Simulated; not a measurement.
# AuCu3-type PaAs3

Level of theory: DFT, PBE+U (U_eff = 3 eV on Pa 5f), scalar-relativistic, collinear spin; plane waves to 420 eV with PAW datasets, 6×6×6 k-mesh, Gaussian smearing of 0.05 eV; PAW files: the program's generated set soft_2.

```
CELL_PARAMETERS angstrom
4.39034 0.00000 0.00000
0.00000 4.39034 0.00000
0.00000 0.00000 4.39034
ATOMIC_POSITIONS crystal
Pa 0.00000 0.00000 0.00000
As 0.00000 0.50000 0.50000
As 0.50000 0.50000 0.00000
As 0.50000 0.00000 0.50000
```

The cell came from substitution into a structure type; whether the compound takes it is for experiment to say.

Magnetic state: ferromagnetic, site spin moments Pa 0.88 μB.

Cell and atoms are those of this level's equilibrium.

The cell has space group Pm-3m (read at 0.01 Å). In it the stress is -0.12, -0.12, -0.12, 0.00, 0.00, 0.00 GPa and the largest force component 0.000 eV/Å. Each change below starts from this cell, without further relaxation. Stress is in GPa, positive in compression, in the order xx, yy, zz, yz, xz, xy; energies are counted from the cell above and are free energies with the smearing's entropy, which match forces and stress in a metal.

Question: One atom was moved along a Cartesian axis, and these forces appeared. Which atom, and about how far?
| atom | Fx (eV/Å) | Fy | Fz |
| --- | --- | --- | --- |
| Pa1 | 0.000 | -0.104 | 0.000 |
| As2 | 0.000 | 0.053 | 0.000 |
| As3 | 0.000 | 0.053 | 0.000 |
| As4 | 0.000 | -0.003 | 0.000 |

Answer: Atom 1 (Pa) is moved by 0.02 Å along y; the energy changes by 1.0 meV per cell.

With a Hubbard U or exact exchange the result depends on the state in which the open shell ends, and a lower one can't be excluded. No spin–orbit coupling, a notable omission for heavy elements. Site moments are of spin, integrated over atomic spheres. Outside insulating oxides and halides a U of this size tends to overlocalise the f electrons and swell the cell by several per cent or more; the magnetism that it makes in a metal isn't a prediction either.

Cost: of two timed runs behind this (inputs of 4 atoms), the shorter took 23 s of wall time and the longer 25 s, on 2 threads of Arm Neoverse V1. Of these: PBE+U single point, 23 s. Launch command: `dft run input.yaml --threads 2 --pin off --max-ram 3072MiB --backend cpu --events-out ev --progress --plain --runs-dir out`. The hosts were shared with other jobs. The program was a development build.
